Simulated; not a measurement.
Here is the system:

TiC (rock salt)

```xyz
4
Lattice="0.0000 4.3329 4.3329 2.1665 2.1665 4.3329 2.1665 2.1665 0.0000" Properties=species:S:1:pos:R:3 pbc="T T T"
Ti     0.0000     0.0000     0.0000
Ti     2.1665     4.3329     2.1665
C      2.1665     2.1665     2.1665
C      2.1665     4.3329     4.3329
```

A phonon eigenvector at X = (0.5, 0.5, 0.0) is frozen into this cell: atom i moves by Q times the vector below, so Q is the largest atomic displacement, in Å. The cell is held. It is one choice among 2 degenerate patterns. (q is in reciprocal vectors of the primitive cell; the cell shown is doubled to hold the pattern.)

```json
[
 {"atom": "Ti1", "x": "0.000", "y": "-1.000", "z": "0.000"},
 {"atom": "Ti2", "x": "0.000", "y": "1.000", "z": "0.000"},
 {"atom": "C3", "x": "0.000", "y": "0.155", "z": "0.000"},
 {"atom": "C4", "x": "0.000", "y": "-0.155", "z": "0.000"}
]
```

Computed with PBE (plane waves to 420 eV, PAW, scalar-relativistic). k mesh 18×18×18 (Γ-centred), Fermi-Dirac smearing 0.05 eV. E stands for the smeared free energy. With partly filled bands, energies and forces of such displacements shift with the k mesh and the smearing. The relaxation of TiC began in Pnma and ended in this group. TiC is run without spin polarisation. TiC was relaxed with its symmetry unable to fall. ΔE is measured from the undisplaced structure.

The scan covers Q from -0.280 to 0.280 Å in 13 points.

Question: Which space group does the distorted structure have?

Answer: Cmcm (No. 63), lowered from Fm-3m.

Question: Is this a single well or a double well?

Answer: A single well with its minimum at or next to zero displacement.

Question: What is the energy change at Q = 0.280 Å?

Answer: 1217 meV/cell.

Question: What harmonic wavenumber does the curvature at Q = 0 give?

Answer: 285 cm⁻¹.

(For displaced atoms, the force is minus the slope of the energy, and its curvature is a force constant, which sets phonon frequencies.)
